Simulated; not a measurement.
## ZrSeO in 5 trial structures

ZrSeO was placed in 5 structures, taken from a database of computed structures, borrowed from other compounds or built from prototypes, and relaxed with PBEsol and then r2SCAN+rVV10 in a plane-wave code, symmetry kept. Energies are static, from a final single point; gaps are the least over its mesh and special points. Computed values for non-magnetic cells; some structures come from databases, others from prototypes and may be hypothetical.

```csv
start,ends in,volume (Å³/atom),"energy, r2SCAN+rVV10 (meV/atom)","gap, r2SCAN+rVV10 (eV)",shaken (PBEsol)
CrClO type (No. 59),Pmmn,20.29,165,1.54,returns (6 atoms)
AlClO type (No. 59),Pmmn,20.29,165,1.54,returns (6 atoms)
database cell P4/nmm (6 atoms),P4/nmm,14.88,5,0.96,returns (6 atoms)
YOF type (No. 166),R-3m,18.23,43,1.54,returns (6 atoms)
database cell P2_13 (12 atoms),P2_13,16.48,0,2.36,not tested
```
Energies count from the lowest cell; the last column tells what a randomly displaced small cell does when relaxed without symmetry, which tests only the distortions that fit it.

The two lowest cells, from database cell P2_13 (12 atoms) and database cell P4/nmm (6 atoms), differ by 5 meV an atom, too little for a functional to decide. PBEsol's relaxations put the cell from database cell P4/nmm (6 atoms) lowest instead. Other structures, not tried here, could lie lower.

The start from CrClO type (No. 59) relaxes into the same structure as AlClO type (No. 59).

The cells in order of energy (the first three):
- database cell P2_13 (12 atoms): P2_13, 16.48 Å³ an atom. Around Zr lie 3 O at 2.11 Å and 4 Se at 2.67–2.85 Å; around Se lie 4 Zr at 2.67–2.85 Å; around O lie 3 Zr at 2.11 Å.
- database cell P4/nmm (6 atoms): P4/nmm, 14.88 Å³ an atom. Zr has 4 O at 2.20 Å and 5 Se at 2.87–2.97 Å; Se has 5 Zr at 2.87–2.97 Å; O has 4 Zr at 2.20 Å.
- YOF type (No. 166): R-3m, 18.23 Å³ an atom. Around Zr lie 4 O at 2.18–2.22 Å and 3 Se at 2.69 Å; around Se lie 3 Zr at 2.69 Å; around O lie 4 Zr at 2.18–2.22 Å.

The lowest symmetric cell:
```yaml
crystal:
  lattice:
    - [5.82669, 0.00000, 0.00000]
    - [0.00000, 5.82669, 0.00000]
    - [0.00000, 0.00000, 5.82669]
  atoms:
    - { symbol: Zr, position: [0.07791, 0.07791, 0.07791] }
    - { symbol: Zr, position: [0.42209, 0.92209, 0.57791] }
    - { symbol: Zr, position: [0.57791, 0.42209, 0.92209] }
    - { symbol: Zr, position: [0.92209, 0.57791, 0.42209] }
    - { symbol: Se, position: [0.15769, 0.65769, 0.84231] }
    - { symbol: Se, position: [0.34231, 0.34231, 0.34231] }
    - { symbol: Se, position: [0.65769, 0.84231, 0.15769] }
    - { symbol: Se, position: [0.84231, 0.15769, 0.65769] }
    - { symbol: O, position: [0.15059, 0.84941, 0.34941] }
    - { symbol: O, position: [0.34941, 0.15059, 0.84941] }
    - { symbol: O, position: [0.65059, 0.65059, 0.65059] }
    - { symbol: O, position: [0.84941, 0.34941, 0.15059] }
```

Spin-orbit coupling is left out.

Wall times with 6 to 12 atoms in the input: r2SCAN+rVV10 single point (5 runs), 29 to 74 s each; PBEsol relaxation (9 runs), 30 s to 3.5 min each; r2SCAN+rVV10 relaxation (5 runs), 44 s to 5.2 min each. They ran on 2 to 4 threads of various Arm Neoverse and Intel Xeon processors. Launch command of the longest: `dft run input.yaml --threads 2 --pin off --max-ram 2211MiB --backend cpu --events-out ev --progress --plain --runs-dir out`. This isn't a like-for-like benchmark. The hosts were shared, so the times are rough. The program was a development build.
